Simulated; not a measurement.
# Is this In3O stable against decomposition?

Level of theory: DFT PBE, scalar-relativistic, plane waves, PAW. All cells share a 420 eV cutoff and Γ-centred k meshes spaced about 0.3 Å⁻¹ or finer (0.25 for metals, 2π included). No spin polarisation.

Formation energies are uncorrected and refer to the elements' standard structures at the same level (O₂ as a molecule).

All energies are static (0 K, no zero-point motion). In In3O Cm an odd number of electrons in the primitive cell allows no gap without spin; a larger cell or a magnetic state could open one.

The competitors are the elements and 2 reference phases of this chemical system (from databases or known types: In2O3, InO2), relaxed at the same level; other known phases may be missing.

The candidate was reached from: a relaxed cell, shaken at random and relaxed again.

Space group Cm (No. 8). a = 5.765 Å, b = 3.328 Å, c = 9.714 Å, α = 90.00°, β = 101.13°, γ = 90.00°
```csv
atom,site,symmetry,x,y,z
In,2a,m,0.4744,0.0000,0.1652
In,2a,m,0.1929,0.5000,0.8088
In,2a,m,0.0675,0.5000,0.4801
O,2a,m,0.2687,0.5000,0.0459
```

The lowest competing mixture at this composition:

```json
{"phase": "In", "space group": "-", "source": "element", "share of atoms": "0.5833", "ΔE_f (eV/atom)": "-0.0017"}
{"phase": "In2O3", "space group": "Ia-3 (No. 206)", "source": "Materials Project", "share of atoms": "0.4167", "ΔE_f (eV/atom)": "-1.556"}
```

The lowest database cell of In (-0.0017) lies slightly below the reference, hence the non-zero entry.

Task: What are the hull's energy here, the candidate's formation energy and its margin?

Result: The hull lies at -0.649 eV/atom, the weighted sum of the last column. The candidate has -0.556 eV/atom, which is 93 meV/atom above it (94 meV/atom from unrounded values). The candidate matches no cell in the subsets of the Crystallography Open Database and the Materials Project at hand. It is metastable at best. Phonons aren't part of this comparison.
